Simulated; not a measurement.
One crystal and one scan (energy against volume) at two levels, PBEsol (plane waves to 420 eV, PAW, scalar-relativistic) and PBE (plane waves to 420 eV, PAW, scalar-relativistic), each from its own relaxed cell and on its own mesh. The cell shown is that of PBEsol.

hypothetical Ni (simple cubic)

```xyz
1
Lattice="2.2891 0.0000 0.0000 0.0000 2.2891 0.0000 0.0000 0.0000 2.2891" Properties=species:S:1:pos:R:3 pbc="T T T"
Ni     0.0000     0.0000     0.0000
```

This relaxed cell (volume V₀) is scaled evenly in all directions, its shape held. Symmetry pins the atoms to their sites.

The energy includes the smearing's −TS. Ni was placed on the given prototype; in this space group it isn't among the measured cells at hand, so it is a hypothetical phase, unless it forms under other conditions; the measured ambient cells at hand have space group No. 225. Ni was relaxed with its symmetry unable to fall. Relaxed Ni ends ferromagnetic. Other magnetic orders were not checked, so this need not be the ground state. (PBE) Relaxed Ni ends ferromagnetic. (PBEsol) Relaxed Ni ends ferromagnetic. Percentages come from the unrounded values. Both scans cover V/V₀ from 0.940 to 1.060.

Results of PBEsol:

- Lattice constant a (Å) = 2.289
- Magnetic moment of the relaxed cell (μB/cell) = 0.52
- Pressure at the smallest volume (GPa) = 11.9
- Energy cost of the largest compression (meV/atom) = 25
- Energy cost of the largest expansion (meV/atom) = 20
- Bulk modulus B₀ (third-order Birch-Murnaghan fit) (GPa) = 163.8
- Pressure for 5 % compression (fit) (GPa) = 9.6

Q: What does PBE give for the same quantities?

A: 
```tsv
quantity	PBE	PBEsol − PBE
Lattice constant a (Å)	2.330	-0.041 (-1.7 %)
Magnetic moment of the relaxed cell (μB/cell)	0.57	-0.05 (-9 %)
Pressure at the smallest volume (GPa)	10.0	+1.9 (+19 %)
Energy cost of the largest compression (meV/atom)	22	+3 (+13 %)
Energy cost of the largest expansion (meV/atom)	17	+3
Bulk modulus B₀ (third-order Birch-Murnaghan fit) (GPa)	137.4	+26.4 (+19 %)
Pressure for 5 % compression (fit) (GPa)	8.0	+1.6 (+19 %)
```

PBEsol gives the higher value for: pressure at the smallest volume; energy cost of the largest compression; energy cost of the largest expansion; bulk modulus B₀; pressure for 5 % compression. PBEsol gives the lower value for: lattice constant a; magnetic moment of the relaxed cell. Neither level is exact: the differences show how much the result hangs on the functional.

(Under strain, the slope of the energy per volume gives the stress and its curvature an elastic modulus.)
